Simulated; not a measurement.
CsCaH3:
```
CsCaH3
1.0
    4.60313     0.00000     0.00000
    0.00000     4.60313     0.00000
    0.00000     0.00000     4.60313
Cs Ca H
1 1 3
Cartesian
  0.00000   0.00000   0.00000
  2.30156   2.30156   2.30156
  2.30156   0.00000   2.30156
  0.00000   2.30156   2.30156
  2.30156   2.30156   0.00000
```

Relaxed with r²SCAN in a plane-wave PAW code. Indices refer to the conventional cell of Pm-3m, a = b = c = 4.603 Å, α = β = γ = 90.00°.

### Question
Simulate the powder diffraction pattern (Cu Kα, λ = 1.54184 Å; lines above 1 %) up to 2θ = 90°.

### Answer
Simulated powder pattern, Cu Kα, λ = 1.54184 Å (kinematic, ideal powder, no thermal factors, no anomalous dispersion; the 30 strongest lines at most, above 1 %, up to 2θ = 90°):

```tsv
2θ (°)	d (Å)	I/Imax (%)	hkl
19.28	4.603	28	(100)
27.40	3.255	100	(110)
33.73	2.658	11	(111)
39.14	2.302	20	(200)
43.99	2.059	14	(210)
48.44	1.879	40	(211)
56.55	1.627	13	(220)
60.32	1.534	7.2	(221)+(300)
63.96	1.456	17	(310)
67.48	1.388	4.5	(311)
70.92	1.329	4.3	(222)
74.29	1.277	3.3	(320)
77.61	1.230	19	(321)
84.12	1.151	2.1	(400)
87.34	1.116	4.6	(410)+(322)
```

The first step of the workflow began from a Materials Project structure, measured or hypothetical; the Crystallography Open Database copy checked does not list it. Its standing as an ambient phase is unchecked. The r²SCAN relaxation kept the symmetry of its start; whether a distortion lowers the energy is not shown. Scalar-relativistic: spin–orbit coupling is off unless named, which matters more the heavier the elements.

Potentials: the later of the program's two PAW sets.
